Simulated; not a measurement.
Input:

Relaxed TiO₂ (space group C2/m):

```yaml
crystal:
  lattice:
    - [6.03074, -1.84910, 0.00000]
    - [6.03074, 1.84910, 0.00000]
    - [-1.88748, 0.00000, 6.19027]
  atoms:
    - { symbol: Ti, position: [0.80476, 0.80476, 0.71518] }
    - { symbol: Ti, position: [0.19524, 0.19524, 0.28482] }
    - { symbol: Ti, position: [0.10098, 0.10098, 0.70821] }
    - { symbol: Ti, position: [0.89902, 0.89902, 0.29179] }
    - { symbol: O, position: [0.05844, 0.05844, 0.37032] }
    - { symbol: O, position: [0.94156, 0.94156, 0.62968] }
    - { symbol: O, position: [0.63820, 0.63820, 0.70481] }
    - { symbol: O, position: [0.36180, 0.36180, 0.29519] }
    - { symbol: O, position: [0.13386, 0.13386, 0.00347] }
    - { symbol: O, position: [0.86614, 0.86614, 0.99653] }
    - { symbol: O, position: [0.73647, 0.73647, 0.34967] }
    - { symbol: O, position: [0.26353, 0.26353, 0.65033] }
```

A phonon eigenvector at Γ is frozen into this cell: atom i moves by Q times the vector below, so Q is the largest atomic displacement, in Å. The cell is held.

```csv
atom,x,y,z
Ti1,-0.101,0.000,0.140
Ti2,-0.101,0.000,0.140
Ti3,-0.176,0.000,-0.160
Ti4,-0.176,0.000,-0.160
O5,-0.095,0.000,-0.032
O6,-0.095,0.000,-0.032
O7,-0.047,0.000,-0.032
O8,-0.047,0.000,-0.032
O9,1.000,0.000,0.015
O10,1.000,0.000,0.015
O11,-0.030,0.000,0.109
O12,-0.030,0.000,0.109
```

Calculation: LDA (plane waves to 420 eV, PAW, scalar-relativistic). k mesh 8×8×5 (Γ-centred), Fermi-Dirac smearing 0.05 eV. E stands for the smeared free energy. This structure of TiO2 comes from the Materials Project and wasn't matched to a measured cell, so whether it has been observed is unchecked; the measured ambient cells at hand have space group No. 60 or 61 or 136 or 141. TiO2 is run without spin polarisation. TiO2 was relaxed with its symmetry unable to fall. ΔE is measured from the undisplaced structure.

The scan covers Q from -0.280 to 0.280 Å in 13 points.

Task: Is the energy the same for equal positive and negative displacements?

Result: Even: the same for both signs.

Task: Which space group does the distorted structure have?

Result: Cm (No. 8), lowered from C2/m.

Task: Is this a single well or a double well?

Result: A single well with its minimum at or next to zero displacement.

Task: What is the energy change at Q = 0.280 Å?

Result: 317 meV/cell.

Task: What harmonic wavenumber does the curvature at Q = 0 give?

Result: 217 cm⁻¹.

(For displaced atoms, the force is minus the slope of the energy, and its curvature is a force constant, which sets phonon frequencies.)
